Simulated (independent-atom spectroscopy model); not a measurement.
# X-ray reflectivity of PbS / Si

Simulated: specular X-ray reflectivity by Parratt recursion with Névot-Croce roughness and Henke factors; no beam divergence or background; θ is the grazing angle of incidence, not 2θ. Photon energy 6930.3 eV; layers from the top.

```csv
layer,density (g/cm³),thickness (nm),roughness of its top (nm)
PbS,6.9,4.47,0.36
Si,2.33,substrate,0.63
```

(θ (°), log₁₀ R): (0.100, -0.03), (0.150, -0.05), (0.200, -0.08), (0.250, -0.14), (0.300, -0.47), (0.350, -0.66), (0.400, -0.82), (0.450, -0.97), (0.500, -1.11), (0.550, -1.26), (0.600, -1.41), (0.650, -1.55), (0.700, -1.71), (0.750, -1.87), (0.800, -2.04), (0.850, -2.22), (0.900, -2.41), (0.950, -2.61), (1.000, -2.83), (1.050, -3.06), (1.100, -3.29), (1.150, -3.51), (1.200, -3.67), (1.250, -3.74), (1.300, -3.74), (1.350, -3.70), (1.400, -3.66), (1.450, -3.63), (1.500, -3.62), (1.550, -3.62), (1.600, -3.64), (1.650, -3.68), (1.700, -3.72), (1.750, -3.78), (1.800, -3.85), (1.850, -3.94), (1.900, -4.03), (1.950, -4.13), (2.000, -4.24), (2.050, -4.36), (2.100, -4.48), (2.150, -4.59), (2.200, -4.70), (2.250, -4.80), (2.300, -4.88), (2.350, -4.93), (2.400, -4.97), (2.450, -4.99), (2.500, -5.00), (2.550, -5.02)

The reflectivity stays below one half from 0.3° on. Away from its ends the grid shows 1 minimum deeper than 0.02 in log₁₀ R, and log₁₀ R is -5.0 at 2.55°.
